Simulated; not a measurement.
Values for one crystal, relaxed and computed with DFT-PBEsol with PAW potentials; other levels are named.

```yaml
volume_per_atom: 11.22 Å³
band_gap: 3.86 eV (indirect)
hole_effective_mass: 1.0 along x, 1.9 along z (mₑ)
electron_effective_mass: 1.2, 2.1, 3.3 mₑ (principal values)
valence_band_maximum: at Γ
conduction_band_minimum: off the standard path, at k = (0.255, 0.417, 0.375) in fractions of the reciprocal vectors
HSE06 gap on the PBEsol cell: 5.54 eV
```

Q: Pick the material that matches.
A. Cd2SnO4, Pbam (Cd on 4h, Sn on 2a, O on 4g, O on 4h)
B. MgO2, Pa-3 (Mg on 4a, O on 8c)
C. ZrO2, Pca2_1 (Zr on 4a, O on 4a, O on 4a)
D. SrTiO3, cubic perovskite

A: C, ZrO2, Pca2_1 (Zr on 4a, O on 4a, O on 4a)

The cell was relaxed with PBEsol under the symmetry of its start. The run is not spin-polarised. Scalar-relativistic: spin–orbit coupling is off unless named, which matters more the heavier the elements.

Potentials: the later of the program's two PAW sets.
